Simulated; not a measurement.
Input file for the unnamed code:

Unnamed-code input:
```yaml
crystal:
  lattice:
    - [-1.5796192336, 2.2071865756, 4.4796504694]
    - [1.5796192336, -2.2071865756, 4.4796504694]
    - [1.5796192336, 2.2071865756, -4.4796504694]
  atoms:
    - { symbol: Ti, position: [0.5, 0.0, 0.5] }
    - { symbol: Mo, position: [0.7569465914, 0.7569465914, 0.0] }
    - { symbol: Mo, position: [0.2430534086, 0.2430534086, 0.0] }
    - { symbol: Mo, position: [0.0, 0.5, 0.5] }
kpoints:
  mp_grid: { grid: [16, 16, 16] }
hamiltonian:
  xc: r2scan
  pseudopotentials: { kind: paw }
scf:
  occupations: { method: gaussian, width: 0.1 }
relax:
  f_tol: 0.01
  max_steps: 60
  cell: { stress_tol: 0.015 }
output: { eigenvalues: true }
```

Output (shortened):

```
Relaxation: its limit of steps is 60 (relax.max_steps)
Pseudopotentials: kind: paw
Pseudopotential: Ti, paw, valence charge 12
Pseudopotential: Mo, paw, valence charge 14
Functional definition: r2SCAN
Crystal: 4 atoms, lattice volume = 62.473 Å³
Basis set: ecut = 500 eV, 1573 PW (Γ), exchange–correlation on 160×160×160 points (64 copies of the dense FFT grid, shifted against one another)
Bands: 33, of which v1, the nominal top of the filled ones, is band 27 counted from 1 (26 counted from 0)
Symmetry: 8 space group operations
Space group: Immm (ITA 71), of the structure as read, at distance tolerance 4.0e-5 Å
k-points: 621 of 4096
PAW frozen core: Ti, regenerated for the run's functional
PAW frozen core: Mo, regenerated for the run's functional
Initial wavefunctions: pseudopotential atomic-orbital guess
Eigensolver: davidson
Functional: x = r2scan, c = r2scan; τ floored in thin density (d = 2e-4 eV/Å³)
all-band conjugate gradients solve this SCF's bands
SCF 1 converged in 9 iterations: F = -17407.723934 eV  dr2 = 3.13e-9
relax step   1: F+E_penalty+E_count = -17407.72393434 eV  Δ(F+E_penalty+E_count) = +0.000e0 eV  max|allowed force component| = 1.134e-2 eV/Å  Δτ_max = 0.0000 Å  P = -0.021 GPa  Ω = 62.473 Å³  (9 SCF iters, dr2 threshold 1.00e-7 eV, accepted)
density extrapolation: transplant  |δρ|_rms = 6.708e-2 e/Å³  SAD shift = 4.102e-3 e/Å³
Crystal: 4 atoms, lattice volume = 62.445 Å³
Basis set: ecut = 500 eV, 1565 PW (Γ), exchange–correlation on 160×160×160 points (64 copies of the dense FFT grid, shifted against one another)
Initial density: handed on by an earlier stage of this run
Initial wavefunctions: those handed on with the density
SCF 2 converged in 7 iterations: F = -17407.723977 eV  dr2 = 2.87e-9
relax step   2: F+E_penalty+E_count = -17407.72397744 eV  Δ(F+E_penalty+E_count) = -4.310e-5 eV  max|allowed force component| = 1.890e-2 eV/Å  Δτ_max = 0.0020 Å  P = +0.042 GPa  Ω = 62.445 Å³  energy of the carried Pulay correction = +1.402e-5 eV  (7 SCF …
density extrapolation: transplant  |δρ|_rms = 6.708e-2 e/Å³  SAD shift = 1.943e-3 e/Å³
Crystal: 4 atoms, lattice volume = 62.454 Å³
SCF 3 converged in 5 iterations: F = -17407.724020 eV  dr2 = 2.14e-8
relax step   3: F+E_penalty+E_count = -17407.72401991 eV  Δ(F+E_penalty+E_count) = -4.247e-5 eV  max|allowed force component| = 1.941e-3 eV/Å  Δτ_max = 0.0010 Å  P = +0.026 GPa  Ω = 62.454 Å³  energy of the carried Pulay correction = +9.814e-6 eV  (5 SCF …
density extrapolation: transplant  |δρ|_rms = 6.707e-2 e/Å³  SAD shift = 3.759e-4 e/Å³
Crystal: 4 atoms, lattice volume = 62.467 Å³
SCF 4 converged in 5 iterations: F = -17407.724014 eV  dr2 = 1.62e-9
relax step   4: F+E_penalty+E_count = -17407.72401405 eV  Δ(F+E_penalty+E_count) = +5.859e-6 eV  max|allowed force component| = 1.980e-4 eV/Å  Δτ_max = 0.0001 Å  P = -0.023 GPa  Ω = 62.467 Å³  energy of the carried Pulay correction = +2.978e-6 eV  (5 SCF …
density extrapolation: transplant  |δρ|_rms = 6.707e-2 e/Å³  SAD shift = 1.201e-4 e/Å³
Crystal: 4 atoms, lattice volume = 62.461 Å³
SCF 5 converged in 5 iterations: F = -17407.724018 eV  dr2 = 1.54e-10
relax step   5: F+E_penalty+E_count = -17407.72401760 eV  Δ(F+E_penalty+E_count) = -3.550e-6 eV  max|allowed force component| = 1.856e-4 eV/Å  Δτ_max = 0.0000 Å  P =  0.000 GPa  Ω = 62.461 Å³  energy of the carried Pulay correction = +6.047e-6 eV  (5 SCF …
Crystal: 4 atoms, lattice volume = 62.461 Å³
Initial wavefunctions: pseudopotential atomic-orbital guess (no wavefunctions were taken with the density)
SCF 6 converged in 5 iterations: F = -17407.724011 eV  dr2 = 1.21e-12
relax step   6: F+E_penalty+E_count = -17407.72401094 eV  Δ(F+E_penalty+E_count) = +6.657e-6 eV  max|allowed force component| = 1.866e-4 eV/Å  Δτ_max = 0.0000 Å  P =  0.000 GPa  Ω = 62.461 Å³  stress off target by 7.73e-4 GPa  SCF on the basis re-selected at …
SCF converged after 5 iterations
Stability not checked: this state was not tested for a lower state beside it, because too few of the mixer's solves of this state at the end of the SCF gave a …
Free energy (F): -17407.724011 eV
Harris-Foulkes:  -17407.724011 eV  (|F-HF|=0.00e0)
Internal energy: -17407.711558 eV  (E = F + TS)
E sigma→0 (E₀):  -17407.717785 eV
Entropy (-TS):   -0.012453 eV (-3.113 meV/atom)
Fermi energy:    19.144449 eV
--- Per-component energies (eV) ---
  E_band       = -358.367737
  E_kinetic    = 1595.619196
  E_local      = -3120.818990  (includes V_loc(G=0)·N_el)
  E_nonlocal   = 435.005112
  E_hartree    = 1094.632444
  E_xc         = -629.445122
  E_vxc        = -903.515952  (∫ρ·V_xc dr)
  E_paw        = -10708.806930  (= ΣΔE_a)
  E_vpaw       = -614.346827  (= ΣTr[D̂ρ^β])
  E_aug_tail   = 0.000112  (compensation charges beyond the density's cutoff)
  E_vtau       = 60.424707  (kinetic-family band-sum trace: ∫τ·v_τ [+ j·A + Jᵃ·Aᵃ] dr)
  E_ewald      = -6072.980311
  E_core_change = -0.917068  (= ΣΔE_core)
  E_smearing   = -0.012453  (= −TS)
  E_closure    = 0.000000  (closes the sum)
  Σ components = -17407.724011   (vs F -17407.724011, Δ=0.00e0)
--- Forces (eV/Å), atoms counted from 1 ---
  atom   1  Ti     0.00000000     0.00000000     0.00000000
  atom   2  Mo     0.00000000     0.00000000    -0.00018658
  atom   3  Mo     0.00000000     0.00000000     0.00018658
  atom   4  Mo     0.00000000     0.00000000     0.00000000
  max |Σ_I F_I| component: 0.0 eV/Å
--- Stress (GPa, compression-positive) ---
       -0.000773       0.000000       0.000000
        0.000000      -0.000125       0.000000
        0.000000       0.000000      -0.000395
  P = ⅓ Tr σ = -0.0004 GPa (-0.004 kbar)
  The stress holds the Pulay correction. Without it, at fixed plane waves, as pw.x and ABINIT print it: P = -0.0793 GPa
  The stress includes an estimate of the error left by incomplete SCF convergence (largest component 0.0000 GPa).
--- Band table (eV; the first three rows and the last of 621) ---
  k-point 0: bands = ["-43.4821", "-43.1894", "-43.0444", "-39.5901", "-17.3420", "-17.2961", "-16.8248", "-16.5831", "-16.5708", "-16.5240", "-16.1380", "-16.0794", "-16.0557", "-14.7622", "-14.6975", "-14.6396", "12.1506", "14.4408", "15.0430", "16.1282", …
  k-point 1: bands = ["-43.4756", "-43.1935", "-43.0443", "-39.5899", "-17.3200", "-17.2850", "-16.8269", "-16.6408", "-16.5665", "-16.4828", "-16.1537", "-16.0801", "-16.0761", "-14.7629", "-14.7078", "-14.6493", "12.2829", "14.5583", "15.1645", "16.1724", …
  k-point 2: bands = ["-43.4569", "-43.2051", "-43.0439", "-39.5891", "-17.2832", "-17.2387", "-16.8189", "-16.7395", "-16.5391", "-16.4661", "-16.2178", "-16.0986", "-16.0840", "-14.7651", "-14.7418", "-14.6661", "12.6641", "14.8866", "15.5201", "16.1674", …
  k-point 620: bands = ["-43.4472", "-43.2386", "-43.0308", "-39.5912", "-17.3899", "-16.9565", "-16.9295", "-16.8153", "-16.5292", "-16.2844", "-16.2638", "-16.1624", "-16.0569", "-14.7939", "-14.7035", "-14.6366", "14.0102", "14.1004", "14.5689", "14.5704", …
  band table: 33 of 33 bands, residual norms ≤ 1.0e-3 eV
--- Relaxed structure (5 steps of the walk, 5 accepted, 1 SCFs on fresh bases) ---
  F+E_penalty+E_count = -17407.72401094 eV   max|allowed force component| = 1.866e-4 eV/Å   (the final SCF, on the basis selected at the relaxed cell)
to start a new deck from the relaxed geometry:
  cell:  # Å, volume = 62.4612 Å³
    - [-1.5792557201911142, 2.20976829771146, 4.474567489686873]
    - [1.5792557201911142, -2.20976829771146, 4.474567489686873]
    - [1.5792557201911142, 2.20976829771146, -4.474567489686873]
  atoms:
    - { symbol: Ti, position: [0.5, 0.0, 0.5] }
    - { symbol: Mo, position: [0.756842072221214, 0.756842072221214, 0.0] }
    - { symbol: Mo, position: [0.24315792777878598, 0.24315792777878598, 0.0] }
    - { symbol: Mo, position: [0.0, 0.5, 0.5] }
```

Cost: about 14 core-minutes (a rough figure) on shared cores.

The workflow started from a Materials Project entry (that database holds measured and hypothetical structures alike); the Crystallography Open Database copy checked does not list it. With Ti and Mo taken as one species the cell has the higher symmetry Im-3m, so it may be an ordered model of a mixed-site phase. Whether it is the stable phase at ambient conditions was not checked. Symmetry was held in the r²SCAN relaxation; its stability against distortions is not shown here. No spin polarisation was allowed. Spin–orbit coupling is left out wherever it is not named.

Potentials: the later of the program's two PAW sets.

The unnamed code is a plane-wave DFT program.
